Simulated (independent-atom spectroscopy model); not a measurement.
## X-ray fluorescence of LuB₂Os

Material: LuB₂Os, density 13.304 g/cm³ (from a DFT-relaxed cell). Calculated with the Sherman equation for a thick sample under monochromatic light: primary fluorescence only, ideal detector. Only a fixed set of main lines is modelled (Kα, Kβ; from Sc Lℓ, Lη, Lα, Lβ1-4,6,15, Lγ1-3; from Gd Mα and Mβ, which are rough), and Siegbahn partners within 80 eV are merged at their weighted mean. Lines under 1 keV or 0.3 % are left out.

Conditions: 15 keV photons, incidence 60°, take-off 40° from the surface.

| energy (keV) | assignment | relative intensity | depth (μm) |
| --- | --- | --- | --- |
| 1.582 | Lu Mα1,2 | 1.5 | 0.33 |
| 1.909 | Os Mα1,2 | 1.5 | 0.22 |
| 1.977 | Os Mβ | 0.46 | 0.20 |
| 6.753 | Lu Lℓ | 1.7 | 1.4 |
| 7.650 | Lu Lα1,2 | 46.4 | 1.8 |
| 7.822 | Os Lℓ | 4.0 | 1.8 |
| 7.857 | Lu Lη | 0.81 | 1.8 |
| 8.607 | Lu Lβ4 | 5.5 | 2.1 |
| 8.709 | Lu Lβ1 | 35.3 | 2.2 |
| 8.738 | Lu Lβ6 | 0.60 | 2.2 |
| 8.847 | Lu Lβ3 | 7.4 | 2.2 |
| 8.904 | Os Lα1,2 | 100.0 | 2.2 |
| 9.048 | Lu Lβ2,15 | 10.3 | 2.3 |
| 9.336 | Os Lη | 1.3 | 1.7 |
| 10.144 | Lu Lγ1 | 5.9 | 2.0 |
| 10.176 | Os Lβ4 | 5.5 | 2.0 |
| 10.217 | Os Lβ6 | 1.1 | 2.0 |
| 10.354 | Os Lβ1 | 48.5 | 1.8 |
| 10.490 | Lu Lγ2,3 | 2.7 | 1.8 |
| 10.511 | Os Lβ3 | 6.2 | 1.8 |
| 10.596 | Os Lβ2,15 | 15.2 | 1.9 |
| 12.096 | Os Lγ1 | 9.1 | 1.8 |
| 12.466 | Os Lγ2,3 | 2.7 | 1.7 |

The depth is the 1/e sampling depth of each line in this geometry.

No peak is listed for B: its lines are not excited, lie outside the range or fall under the cut.
